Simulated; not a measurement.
## Profile along the Sn–Se line in SnSe (rock salt)

SnSe (rock salt)

```xyz
2
Lattice="2.1037 1.2146 3.4346 -2.1037 1.2146 3.4346 0.0000 -2.4291 3.4346" Properties=species:S:1:pos:R:3 pbc="T T T"
Sn     0.0000     0.0000     5.1518
Se     0.0000     0.0000     0.0000
```

Fields along a shortest Sn–Se line of a {100} plane (2.97 Å), from Sn to Se, interpolated on the slice's grid (step about 0.2 Å). Method: PBEsol (plane waves to 420 eV, PAW, scalar-relativistic). k mesh 10×10×10. Inside the PAW spheres the values are not all-electron values, and peaks at nuclei hang on which shells count as valence. SnSe was relaxed with its symmetry unable to fall. The relaxation of SnSe began in P3_121 and ended in this group. This is one of several known forms of SnSe; the measured ambient cells at hand have space group No. 62.

| distance from Sn (Å) | valence electron density (e/Å³) | electron localisation function |
|---|---|---|
| 0.00 | 16.46 | x |
| 0.15 | 14.78 | x |
| 0.30 | 10.76 | x |
| 0.45 | 6.52 | x |
| 0.59 | 3.42 | 0.16 |
| 0.74 | 1.66 | 0.29 |
| 0.89 | 0.81 | 0.35 |
| 1.04 | 0.45 | 0.32 |
| 1.19 | 0.30 | 0.31 |
| 1.34 | 0.24 | 0.33 |
| 1.49 | 0.24 | 0.40 |
| 1.63 | 0.28 | 0.53 |
| 1.78 | 0.36 | 0.67 |
| 1.93 | 0.52 | 0.75 |
| 2.08 | 0.74 | 0.79 |
| 2.23 | 1.32 | 0.78 |
| 2.38 | 3.18 | 0.70 |
| 2.52 | 8.49 | x |
| 2.67 | 20.42 | x |
| 2.82 | 36.89 | x |
| 2.97 | 45.39 | x |

x: too close to a nucleus for the ELF to mean much.

Density on the Sn–Se line (2.97 Å) at its density minimum, 1.4 Å from Sn: 0.24 e/Å³. ELF at that point: 0.4. Character of the Sn–Se contact (rough rule: ELF there above 0.7 covalent, below 0.2 ionic, polar between): polar, between covalent and ionic.
